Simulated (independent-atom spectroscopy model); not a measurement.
# Angle-resolved photoemission from 0.68 nm Si₃N₄ on MgO

Calculated: angle-resolved photoelectron peak ratio of a uniform film on a substrate, with effective attenuation lengths from TPP-2M inelastic mean free paths (nominal band gaps) corrected for elastic scattering by the single-scattering albedo, Dirac-Hartree-Slater cross sections, magic-angle geometry in the dipole approximation. Angles are from the surface normal. Film Si₃N₄ (2.92 g/cm³) on MgO (3.58 g/cm³), photon energy 1253.6 eV, peaks N 1s (film) and O 1s (substrate).

Attenuation lengths: 1.89 nm for the film peak in the film, 1.64 nm for the substrate peak in the film and 1.59 nm in the substrate.

The ratio is R = R∞·[1 − exp(−d/(L_f cos θ))]/exp(−d/(L_s cos θ)), with L_f and L_s the first two lengths and R∞ = 0.6948 the ratio of the bulk signals, which holds the third.

```csv
emission angle (°),film/substrate ratio
0,0.318
10,0.324
20,0.344
30,0.381
40,0.447
45,0.498
50,0.568
55,0.667
```
